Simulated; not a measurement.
In plane-wave PAW HSE06, ZrO2 in the tetragonal phase (P4_2/nmc; Zr on 2a, O on 4d) relaxes to a = 3.588 Å, c = 5.200 Å.

The Kohn–Sham gap is 5.74 eV (indirect). The valence maximum lies on the M–Γ line, 55 % of the way from M and the conduction minimum at Γ.

An equation-of-state fit gives a bulk modulus of 177 GPa. Bader charges are Zr +2.75, O -1.37 e.

This is a known high-temperature phase of the composition, computed here at zero pressure and temperature. Symmetry was held in the HSE06 relaxation; whether a distortion lowers the energy is not shown. No spin polarisation was allowed. The hybrid was solved on a coarse mesh, the path and, where they were found, the r²SCAN edge points; its band edges are the extreme levels among these. Spin–orbit coupling is left out wherever it is not named.

Potentials: the later of the program's two PAW sets.
